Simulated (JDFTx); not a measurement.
- surface: Hg(1 0 -1 0)
- bulk: Hg, P6/mmm, lattice of mp-10861 (not re-optimised)
- slab: 5 atoms in 5 planes, 1x1, 6.4 Å between the outermost planes
- in-plane cell: 3.185 × 5.467 Å, 17.41 Å²
- cell height: 22.3 Å
- sampling: 6×4×1 k mesh, Fermi smearing 0.01 Ha, no spin polarisation

Mercury is a liquid at ambient conditions; this is a crystal of it.

Profiles through the double layer of this slab, charged, in linear PCM (GLSSA13), water, 1 M NaCl; PBE, GBRV ultrasoft potentials, plane waves to 20/100 Ha, JDFTx (a modified build). z is the height above the outermost atoms, φ the plane-averaged electrostatic potential energy of an electron (zero in the bulk liquid), ρ_b the bound charge of solvent and ions, s the cavity shape function (0 in the solid, 1 in the liquid).

```json
[
 {"z (Å)": "1.00", "n (e/Å³)": "0.0863", "s": "0.04", "φ (eV)": "-0.503", "ρ_b (10⁻³ e/Å³)": "2.30"},
 {"z (Å)": "1.46", "n (e/Å³)": "0.0231", "s": "0.17", "φ (eV)": "-0.161", "ρ_b (10⁻³ e/Å³)": "1.97"},
 {"z (Å)": "1.93", "n (e/Å³)": "0.0066", "s": "0.36", "φ (eV)": "0.026", "ρ_b (10⁻³ e/Å³)": "2.28"},
 {"z (Å)": "2.39", "n (e/Å³)": "0.0020", "s": "0.67", "φ (eV)": "0.032", "ρ_b (10⁻³ e/Å³)": "1.95"},
 {"z (Å)": "2.86", "n (e/Å³)": "0.0006", "s": "0.97", "φ (eV)": "0.028", "ρ_b (10⁻³ e/Å³)": "0.74"},
 {"z (Å)": "3.32", "n (e/Å³)": "0.0002", "s": "1.00", "φ (eV)": "0.024", "ρ_b (10⁻³ e/Å³)": "0.24"},
 {"z (Å)": "3.78", "n (e/Å³)": "0.0001", "s": "1.00", "φ (eV)": "0.021", "ρ_b (10⁻³ e/Å³)": "0.09"},
 {"z (Å)": "4.25", "n (e/Å³)": "0.0000", "s": "1.00", "φ (eV)": "0.018", "ρ_b (10⁻³ e/Å³)": "0.04"},
 {"z (Å)": "4.71", "n (e/Å³)": "0.0000", "s": "1.00", "φ (eV)": "0.015", "ρ_b (10⁻³ e/Å³)": "0.02"},
 {"z (Å)": "5.18", "n (e/Å³)": "0.0000", "s": "1.00", "φ (eV)": "0.013", "ρ_b (10⁻³ e/Å³)": "0.01"},
 {"z (Å)": "5.64", "n (e/Å³)": "0.0000", "s": "1.00", "φ (eV)": "0.011", "ρ_b (10⁻³ e/Å³)": "0.01"},
 {"z (Å)": "6.11", "n (e/Å³)": "0.0000", "s": "1.00", "φ (eV)": "0.010", "ρ_b (10⁻³ e/Å³)": "0.01"},
 {"z (Å)": "6.57", "n (e/Å³)": "0.0000", "s": "1.00", "φ (eV)": "0.008", "ρ_b (10⁻³ e/Å³)": "0.01"},
 {"z (Å)": "7.04", "n (e/Å³)": "0.0000", "s": "1.00", "φ (eV)": "0.007", "ρ_b (10⁻³ e/Å³)": "0.00"},
 {"z (Å)": "7.50", "n (e/Å³)": "0.0000", "s": "1.00", "φ (eV)": "0.006", "ρ_b (10⁻³ e/Å³)": "0.00"}
]
```

### Question
Is the electrode positively or negatively charged, and roughly by how much?

### Answer
Negatively: σ = -8.6 μC/cm² per face. The liquid's bound charge is of the opposite sign overall, and far from the surface φ decays with the screening length (3.0 Å).
